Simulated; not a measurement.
Given:

SiGe:
```cif
data_Ge3Si3
_chemical_formula_sum 'Ge3 Si3'
_space_group_name_H-M_alt 'R-3m :H'
_space_group_IT_number 166
_space_group_name_Hall '-R 3 2"'
_cell_length_a 2.85901
_cell_length_b 2.85901
_cell_length_c 14.06239
_cell_angle_alpha 90.000
_cell_angle_beta 90.000
_cell_angle_gamma 120.000
loop_
_atom_site_label
_atom_site_type_symbol
_atom_site_symmetry_multiplicity
_atom_site_Wyckoff_symbol
_atom_site_fract_x
_atom_site_fract_y
_atom_site_fract_z
_atom_site_occupancy
Ge1 Ge 3 a 0.00000 0.00000 0.00000 1
Si1 Si 3 b 0.00000 0.00000 0.50000 1
```
(The calculation used a cell of 2 atoms; values per cell refer to that cell.)

This is the PBEsol-relaxed structure.

All from plane-wave PAW PBEsol, unless another level is named. Predict the electronic character.

metallic (no gap).

Predict the formation energy from the elements (no fitted shifts).

0.42 eV/atom.

And the gap with spin–orbit coupling?

none (metallic).

The start of the workflow was typed in or built on a structure type; neither database checked (COD, Materials Project) lists it. Its standing as an ambient phase is unchecked. Symmetry was held in the PBEsol relaxation. At this level the phase is mechanically unstable. Its formation energy is positive at this level, so the cell may be metastable or incomplete. The references are the lowest solids computed at this level, not always the standard phases. Spin–orbit coupling is left out wherever it is not named.

Potentials: the earlier of the program's two PAW sets. The files were generated under PBE; for other functionals the program regenerates the frozen cores, and for LDA and PBEsol the local potential too.
